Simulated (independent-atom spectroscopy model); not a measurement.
**X-ray reflectivity of Au / SnO₂ / Si**

Calculated: specular X-ray reflectivity by Parratt recursion with Névot-Croce roughness and Henke factors; no beam divergence or background; θ is the grazing angle of incidence, not 2θ. Photon energy 8047.8 eV; layers from the top.

```tsv
layer	density (g/cm³)	thickness (nm)	roughness of its top (nm)
Au	18.3	2.34	0.2
SnO₂	6.02	3.55	0.49
Si	2.33	substrate	0.9
```

(θ (°), log₁₀ R): (0.100, -0.02), (0.150, -0.03), (0.200, -0.05), (0.250, -0.13), (0.300, -0.22), (0.350, -0.31), (0.400, -0.42), (0.450, -0.54), (0.500, -0.68), (0.550, -0.82), (0.600, -0.97), (0.650, -1.11), (0.700, -1.25), (0.750, -1.37), (0.800, -1.47), (0.850, -1.57), (0.900, -1.65), (0.950, -1.73), (1.000, -1.80), (1.050, -1.89), (1.100, -1.97), (1.150, -2.07), (1.200, -2.17), (1.250, -2.28), (1.300, -2.40), (1.350, -2.52), (1.400, -2.65), (1.450, -2.78), (1.500, -2.91), (1.550, -3.05), (1.600, -3.17), (1.650, -3.29), (1.700, -3.41), (1.750, -3.51), (1.800, -3.61), (1.850, -3.69), (1.900, -3.76), (1.950, -3.81), (2.000, -3.85), (2.050, -3.88), (2.100, -3.90), (2.150, -3.91), (2.200, -3.92), (2.250, -3.93), (2.300, -3.93), (2.350, -3.95), (2.400, -3.96), (2.450, -3.98), (2.500, -4.00), (2.550, -4.03)

The reflectivity stays below one half from 0.35° on. Away from its ends the grid shows no minima deeper than 0.02 in log₁₀ R, and log₁₀ R is -4.0 at 2.55°.
